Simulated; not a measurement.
InP:
Space group Pm-3m (No. 221); a = b = c = 3.3872 Å, α = β = γ = 90.00°

| atom | site | symmetry | x | y | z |
|---|---|---|---|---|---|
| In | 1a | m-3m | 0.0000 | 0.0000 | 0.0000 |
| P | 1b | m-3m | 0.5000 | 0.5000 | 0.5000 |

This is the PBEsol-relaxed structure.

Q: All from plane-wave PAW PBEsol, unless another level is named. Estimate the Debye temperature from the elastic constants.

A: 140 K.

Q: And the highest zone-centre frequency?

A: 116 cm⁻¹.

The cell is a constructed one: a structure type filled with these elements; neither database checked (COD, Materials Project) lists it. It is not the phase usual at ambient conditions (space group No. 216). The cell was relaxed with PBEsol under the symmetry of its start; its stability against distortions is not shown here. As this level gives no gap, shear constants depend on the k-mesh and smearing (Fermi–Dirac, 0.1 eV here). As this level gives no gap, phonon frequencies hold no LO–TO term and depend on the k-mesh and smearing (Fermi–Dirac, 0.1 eV here).

Potentials: the earlier of the program's two PAW sets. The files were generated under PBE; for other functionals the program regenerates the frozen cores, and for LDA and PBEsol the local potential too.
